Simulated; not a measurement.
**K3Sr: what symmetry allows forces and stress to be**

```
CELL_PARAMETERS angstrom
0.00000 5.09570 5.09570
4.87822 0.29280 4.80290
5.49812 5.42281 -0.32710
ATOMIC_POSITIONS crystal
K 0.25324 0.25786 0.23937
K 0.75047 0.74214 0.76063
K 0.48146 0.50000 0.50000
Sr 0.01484 0.00000 0.00000
```

All numbers below come from DFT PBEsol, scalar-relativistic, plane waves, PAW.

Cutoff 420 eV; k points 8×8×8 on the computed 4-atom cell (Γ-centred); Gaussian smearing, width 0.10 eV; no spin polarisation.

This distorted cell has space group C2, with 2 operations.

Without a calculation: in which directions can each atom feel a force?

A force must be left unchanged by every operation that keeps its atom in place, so it lies in the space that those operations leave fixed. Atoms that the group maps onto each other feel forces of one size.
```csv
atom,site symmetry,operations at the site,equivalent to atom,allowed force (Cartesian)
K1,1,1,1,any direction
K2,1,1,1,any direction
K3,2,2,3,"along (0.00, 0.71, 0.71)"
Sr4,2,2,4,"along (0.00, 0.71, 0.71)"
```

That leaves 5 independent force components of 12, tied by 1 condition that the forces sum to zero, so 4 remain. A relaxation in this cell that keeps the symmetry moves the atoms in these directions alone.

And the stress tensor?

It must be invariant under the point group, which leaves 4 independent components: yy = zz. Further linear relations between components hold in this frame.

Do the computed values obey this?

Yes. Forces (eV/Å):
```
K1  -0.024  0.071 -0.070
K2   0.024 -0.070  0.071
K3   0.000  0.054  0.054
Sr4  0.000 -0.055 -0.055
```

Stress (GPa, compression positive, xx yy zz yz xz xy): -0.09 0.02 0.02 -0.14 0.51 -0.51. The program imposes the same operations on density, forces and stress, so this confirms the analysis and is no independent test of the calculation.

The PBEsol single point behind this (4 atoms in its input) took 84 s of wall time on one thread (processor not recorded). The program was a development build.
